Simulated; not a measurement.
GeO$_{2}$ (rutile, P4_2/mnm) at seven volumes, DFT-HSE06 with PAW potentials, shape and atoms relaxed at each. One row is withheld.

```csv
V (Å³/atom),P (GPa),gap on the k-mesh (eV)
8.437,29.90,5.22
8.715,18.06,4.70
8.993,8.14,4.23
9.271,0.00,3.82
9.549,-6.60,3.46
9.827,-11.76,3.17
10.106,?,?
```

**Question.** Fit the shown pressures and predict the withheld one.

**Answer.** P = (3/2)B₀(x^(7/2) − x^(5/2))[1 + (3/4)(B′ − 4)(x − 1)] with x = (V₀/V)^(2/3). Least squares on the six rows gives V₀ = 9.274 Å³/atom, B₀ = 242 GPa, B′ = 5.76. At V = 10.106, x = 0.9443 and P = -16.22 GPa. The run itself gave -15.57 GPa.

**Question.** Do the same for the gap.

**Answer.** A parabola in y = ln(V/V₀) gives E_g = 3.82 + (-12.6)y + (24)y² eV; at y = 0.0859 that is 2.91 eV. The run gave 2.96 eV, slightly above the parabola, which is extrapolated here past the volumes it was fitted to. The gap still falls smoothly with volume.

The cell was relaxed with HSE06 under the symmetry of its start. Scalar-relativistic: spin–orbit coupling is off unless named, which matters more the heavier the elements.

Potentials: the later of the program's two PAW sets.
